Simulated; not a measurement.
Given:

NbC:
```
CELL_PARAMETERS angstrom
      0.00000     2.24085     2.24085
      2.24085     0.00000     2.24085
      2.24085     2.24085     0.00000
ATOMIC_POSITIONS crystal
  Nb 0.00000 0.00000 0.00000
  C  0.50000 0.50000 0.50000
```

This is the r²SCAN-relaxed structure.

Problem. All from plane-wave PAW r²SCAN, unless another level is named. Estimate the highest zone-centre frequency.

Solution. 512 cm⁻¹.

Problem. And the Debye temperature from the elastic constants?

Solution. 773 K.

Space group Fm-3m (rock salt). The r²SCAN relaxation kept the symmetry of its start; of distortions, only those at the zone centre were tested. No spin polarisation was allowed. As this level gives no gap, shear constants depend on the k-mesh and smearing (Fermi–Dirac, 0.1 eV here). As this level gives no gap, phonon frequencies hold no LO–TO term and depend on the k-mesh and smearing (Fermi–Dirac, 0.1 eV here).

Potentials: the later of the program's two PAW sets.
